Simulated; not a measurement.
The cell whose phonons are given is a generated cell of TiAl: the first start was made by placing the elements on the sites of a structure type, and the end was not matched to a known phase here, so it may be hypothetical. Known forms of TiAl include space group No. 123.

Phonons of a relaxed structure of TiAl by density-functional perturbation theory (low response-accuracy setting, no LO–TO term) at Γ and zone-boundary points with q components 0 or ½ of the primitive reciprocal vectors. Level of theory: PBEsol (plane waves to 420 eV, PAW, scalar-relativistic). Γ-centred k-mesh 10×10×10, Fermi–Dirac smearing 0.05 eV. The values are rounded to 5 cm⁻¹; in metals and narrow-gap cells they move by 10 % and more with mesh and smearing.

```
TiAl
1.0
    0.00000     3.15923     3.15923
    3.15923     0.00000     3.15923
    3.15923     3.15923     0.00000
Al Ti
2 2
Cartesian
  1.57961   1.57961   1.57961
  0.00000   0.00000   0.00000
  3.15923   3.15923   3.15923
  4.73884   4.73884   4.73884
```

Space group Fd-3m (No. 227), AFLOW prototype AB_cF16_227_a_b (B32, as in NaTl).

```json
[
 {"q": "Γ", "wavenumbers (cm⁻¹; i marks imaginary)": "0 (×3), 165 (×3), 245 (×3), 310 (×3)"},
 {"q": "L (½, 0, 0)", "wavenumbers (cm⁻¹; i marks imaginary)": "85 (×2), 105 (×2), 120, 200, 255, 265 (×2), 290, 315 (×2)"},
 {"q": "X (½, ½, 0)", "wavenumbers (cm⁻¹; i marks imaginary)": "65i (×2), 155 (×2), 180 (×2), 235 (×2), 270 (×2), 305 (×2)"}
]
```

Question: What do these wavenumbers say about the structure?

Answer: It is dynamically unstable: imaginary modes at X (½, ½, 0) (65i cm⁻¹).

Question: The atoms are displaced along the most unstable mode at X (½, ½, 0) (one member of a degenerate set) (largest move 0.15 Å) and cell and atoms are relaxed. What results?

Answer: The pattern moves Al by 0.74, Ti by 1.00 (largest amplitude of each element, relative to the largest of all) and lowers the symmetry to P4₁2₁2 (No. 92) in a cell of 8 atoms. On relaxation it does not go back: it reaches P4₁2₁2 (No. 92), 0.09 eV/atom below the parent; volume +2.8 %.

TiAl is taken in the tetragonal space group P4₁2₁2 (No. 92), Pearson symbol tP8. Conventional cell: a = b = 4.835 Å, c = 5.544 Å, α = β = γ = 90.00°. Al on 4a is surrounded by 7 Ti at 2.744–2.868 Å and 2 Ti at 3.485 Å and 4 Al at 2.819 Å. Ti on 4a has 7 Al at 2.744–2.868 Å and 2 Al at 3.485 Å and 4 Ti at 2.836 Å (no clear gap to further neighbours). (Neighbours: up to the widest gap in distance over summed covalent radii, below 1.35, at either atom.)

No spin polarisation in the result. A magnetic state may lie lower.
